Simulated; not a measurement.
**From a trial cell to the properties of RaSe (PbO-type structure)**

Level of theory: DFT, PBE, scalar-relativistic, no spin polarisation; plane waves to 600 eV with PAW datasets, Γ-centred 4×4×4 mesh, 0.05 eV Gaussian smearing. The datasets are the program's generated set soft_2.

This is a trial structure: the heavier alkaline earths' oxides and chalcogenides take the rock-salt structure.

The start:

```
CELL_PARAMETERS angstrom
5.76756 0.00000 0.00000
0.00000 5.76756 0.00000
0.00000 0.00000 7.26761
ATOMIC_POSITIONS crystal
Ra 0.50000 0.00000 0.23680
Ra 0.00000 0.50000 0.76320
Se 0.00000 0.00000 0.00000
Se 0.50000 0.50000 0.00000
```

The runs in order:

| run | level | k-mesh | kind | V (Å³/atom) | P (GPa) | E − E(final) (meV/atom) | gap on the mesh (eV) |
| --- | --- | --- | --- | --- | --- | --- | --- |
| 1 | PBE | 4×4×4 | fixed cell | 60.44 | -2.0 | – | metal |
| 2 | PBE | 4×4×4 | shape and atoms relaxed, volume fixed | 60.44 | -0.7 | – | 1.26 |
| 3 | PBE | 4×4×4 | shape and atoms relaxed, volume fixed | 60.17 | -0.5 | – | 1.27 |
| 4 | PBE | 4×4×4 | shape and atoms relaxed, volume fixed | 59.29 | -0.5 | – | 1.25 |
| 5 | PBE | 4×4×4 | shape and atoms relaxed, volume fixed | 56.32 | -0.7 | – | 1.20 |
| 6 | PBE | 4×4×4 | shape and atoms relaxed, volume fixed | 53.51 | -0.9 | – | 1.17 |
| 7 | PBE | 4×4×4 | shape and atoms relaxed, volume fixed | 50.83 | -1.2 | – | 1.16 |
| 8 | PBE | 4×4×4 | shape and atoms relaxed, volume fixed | 50.83 | -1.2 | 3.2 | 1.16 |
| 9 | PBE | 4×4×4 | shape and atoms relaxed, volume fixed | 50.42 | -1.3 | 0.0 | 1.16 |

At this volume the pressure is -1.3 GPa; it isn't quite the equilibrium of this level of theory.

The final structure (symmetry read at 0.01 Å). Symmetry: P4/nmm, No. 129, tetragonal system. Conventional cell: a = 6.179 Å, b = 6.179 Å, c = 5.282 Å, α = 90.00°, β = 90.00°, γ = 90.00°. Ra (site symmetry 4mm) has 4 Se at 3.31 Å as nearest neighbours. Se (site symmetry -4m2) has 4 Ra at 3.31 Å as nearest neighbours. (Shells end 15 % past the nearest neighbour.)

- At the final geometry the gap, band path included, is 1.15 eV.
- The runs in the table took roughly 24 core-minutes.

**Why it comes out so.**

Formal charges Ra²⁺, Se²⁻ balance and leave closed shells on every ion, so a band insulator is expected, and the gap is 1.15 eV.

Within 0.6 eV of the edges the projected states are 97 % Se 4p at the top of the valence band and 75 % Ra 7s at the bottom of the conduction band. The lowest excitation takes an electron from Se back to Ra, as in polar semiconductors.

Bader charges against formal ones: Ra +1.43 (+2), Se −1.43 (−2). The cations give up 71 % of the formal charge; Bader charges stay under formal ones because the anions' density reaches into the cations' basins.

Kohn–Sham gaps of semilocal functionals lie under measured ones, often by a third or more. These numbers lack spin–orbit coupling.
